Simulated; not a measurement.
CdTe (zinc blende), relaxed and computed with several functionals (plane waves, PAW). Much of their spread follows the volume that each gives.

| functional | V (Å³/atom) | B₀ by P(V) fit (GPa) |
|---|---|---|
| HSE06 | 35.35 | ? |
| LDA | 32.91 | 46.2 |
| PBE | 36.25 | 35.1 |
| r²SCAN | 35.27 | 40.3 |

Q: Fit a straight line to ln B₀ against ln V and predict the withheld value.

A: Least squares on the 3 shown rows: ln B₀ = -2.67 × ln V + (13.172), with a scatter of 2.8 %. For HSE06 this gives 38.6. The run itself gave 39.6, a miss of 2.5 % of that.

All cells were relaxed under the symmetry of their starts (and spin orders); stability against distortions was not tested throughout. Scalar-relativistic: spin–orbit coupling is off unless named, which matters more the heavier the elements.

Potentials: the earlier of the program's two PAW sets. The files were generated under PBE; for other functionals the program regenerates the frozen cores, and for LDA and PBEsol the local potential too.

The program is a plane-wave DFT code.
